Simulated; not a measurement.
The relaxed structure here is a generated cell of Si2W: the first start was made by a random draw of sites in a space group, and the end was not matched to a known phase here, so it may be hypothetical. Known forms of Si2W include space group No. 139.

A relaxed structure of Si2W. Level of theory: r2SCAN (plane waves to 500 eV, PAW, scalar-relativistic).

```xyz
6
Lattice="2.6906 -4.3361 0.0000 2.6906 4.3361 0.0000 -2.6673 0.0000 4.3414" Properties=species:S:1:pos:R:3 pbc="T T T"
Si     2.6906     0.0000     0.0000
Si     1.3453     2.1681     0.0000
Si     1.3453    -2.1681     0.0000
Si    -1.3337     0.0000     2.1707
W      0.0116    -2.1681     2.1707
W      0.0116     2.1681     2.1707
```

**Question.** Find the space group and the Wyckoff positions (tolerance 0.01 Å).

**Answer.** Space group C2/m (No. 12); a = 5.3813 Å, b = 8.6722 Å, c = 5.0953 Å, α = 90.00°, β = 121.57°, γ = 90.00°

```tsv
atom	site	symmetry	x	y	z
Si	2b	2/m	0.0000	0.5000	0.0000
Si	4e	-1	0.2500	0.2500	0.0000
Si	2c	2/m	0.5000	0.5000	0.5000
W	4f	-1	0.2500	0.2500	0.5000
```

**Question.** Give the shortest distances between elements (the closest pairs, up to four, under 3.6 Å).

**Answer.** Si–W 2.55 Å; Si–Si 2.55 Å; W–W 2.69 Å.

```json
{
  "volume_per_atom": "16.88 Å³",
  "density": "7.87 g/cm³",
  "band_gap": "zero (metallic)",
  "Density of states at the Fermi level": "about 0.60 states/eV/atom (0.05 eV Fermi–Dirac broadening, 12×12×11 k-mesh)"
}
```

No spin polarisation in the result.

The run could not lose the symmetry of its start: the end is stationary, and may be a saddle point rather than a minimum.

All atoms sit on sites fixed by symmetry, so only the cell could relax.
